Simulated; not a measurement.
**Calculated 67Zn NMR of the central transition for LiZnRhF6**

Cell: a Materials Project structure (computed, not necessarily an observed phase), taken as it stands.

```yaml
crystal:
  lattice:
    - [4.76251, 0.00000, 0.00000]
    - [0.00000, 4.76251, 0.00000]
    - [0.00000, 0.00000, 9.43747]
  atoms:
    - { symbol: Li, position: [0.50000, 0.50000, 0.49934] }
    - { symbol: Li, position: [0.00000, 0.00000, 0.99934] }
    - { symbol: Zn, position: [0.50000, 0.50000, 0.16908] }
    - { symbol: Zn, position: [0.00000, 0.00000, 0.66908] }
    - { symbol: Rh, position: [0.50000, 0.50000, 0.83247] }
    - { symbol: Rh, position: [0.00000, 0.00000, 0.33247] }
    - { symbol: F, position: [0.19346, 0.80654, 0.49650] }
    - { symbol: F, position: [0.80654, 0.19346, 0.49650] }
    - { symbol: F, position: [0.30654, 0.30654, 0.99650] }
    - { symbol: F, position: [0.69346, 0.69346, 0.99650] }
    - { symbol: F, position: [0.19392, 0.80608, 0.16889] }
    - { symbol: F, position: [0.80608, 0.19392, 0.16889] }
    - { symbol: F, position: [0.30608, 0.30608, 0.66889] }
    - { symbol: F, position: [0.69392, 0.69392, 0.66889] }
    - { symbol: F, position: [0.80015, 0.19985, 0.83417] }
    - { symbol: F, position: [0.19985, 0.80015, 0.83417] }
    - { symbol: F, position: [0.69985, 0.69985, 0.33417] }
    - { symbol: F, position: [0.30015, 0.30015, 0.33417] }
```

Atom numbers follow the list; atoms alike are taken as one site, whose name carries the number of the first.

The numbers come from a DFT calculation (r2SCAN, plane waves and PAW, scalar-relativistic, 500 eV cutoff, Γ-centred 5×5×3 k-points, Fermi–Dirac smearing 0.02 eV).

67Zn has I = 5/2 and Q = 122.0 mb (Pyykkö 2018); at 7.05 T its Larmor frequency is ν₀ = 18.8 MHz. Only the quadrupole interaction is simulated: positions count from each site's isotropic chemical shift, and J coupling is left out, as are shift anisotropy and dipolar coupling, which fast spinning averages.

Question: Give C_Q, η, the quadrupolar product P_Q = |C_Q|(1 + η²/3)^½, the second-order isotropic shift and the breadth of the pattern (fast magic-angle spinning) for each Zn site.

Answer: 

```tsv
site	first shell	C_Q (MHz)	η	P_Q (MHz)	δ_QIS (ppm)	breadth (kHz)
Zn	6 F at 2.06–2.09 Å	4.73	0.40	4.85	-398	17.4
```

δ_QIS = −(ν_Q²/30ν₀²)[I(I+1) − 3/4](1 + η²/3) × 10⁶ ppm with ν_Q = 3|C_Q|/[2I(2I−1)]; it falls as 1/B₀² in ppm, and the breadth as 1/B₀ in kHz.

The broadest static pattern spans 50 kHz. The table holds for spinning faster than that; slower spinning leaves sidebands.

At this cell the r2SCAN pressure is -7 GPa, so with r2SCAN the cell would shrink if it were relaxed. The entry's cell may itself be off. The largest force is 0.5 eV/Å, so the atoms aren't at the calculated equilibrium and relaxing them would move these values. With these PAW files V_zz is typically within 2 to 3 % of all-electron values, but misses above 10 % occur on Zn.

Hardware: 1 thread of Arm Neoverse V2 (aarch64; 8 cores open to the job, memory cap 2.5 GiB, no GPU), a shared host with a load of 1.0 a core. Wall time 61 s, CPU time 61 s, peak memory 0.86 GiB.
